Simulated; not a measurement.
Consider the following.

MnSi:
```xyz
8
Lattice="4.5599 0.0000 0.0000 0.0000 4.5599 0.0000 0.0000 0.0000 4.5599" Properties=species:S:1:pos:R:3 pbc="T T T"
Mn     1.6458     0.6341     3.9258
Mn     0.6341     3.9258     1.6458
Mn     3.9258     1.6458     0.6341
Mn     2.9141     2.9141     2.9141
Si     2.9854     3.8544     0.7055
Si     3.8544     0.7055     2.9854
Si     0.7055     2.9854     3.8544
Si     1.5745     1.5745     1.5745
```
The run is spin-polarised.

This is the r²SCAN-relaxed structure.

### Question
All from r²SCAN in a plane-wave PAW code, unless another level is named. Give the magnetic order.

### Answer
ferromagnetic.

### Question
Next, the Bader charges?

### Answer
Mn +0.20, Si -0.20 e.

Space group P2_13. Symmetry was held in the r²SCAN relaxation. The final state is ferromagnetic, chosen from 4 collinear starts compared on coarse meshes (ties went to the first, and starts can fall back to one state), not a proven ground state. Textbook magnetic order: helical. Other orbital occupations within this spin state were not tried. For itinerant 3d metals, meta-GGAs of the SCAN family and hybrids are commonly reported to give too large moments.

Potentials: the earlier of the program's two PAW sets. The files were generated under PBE; for other functionals the program regenerates the frozen cores, and for LDA and PBEsol the local potential too.
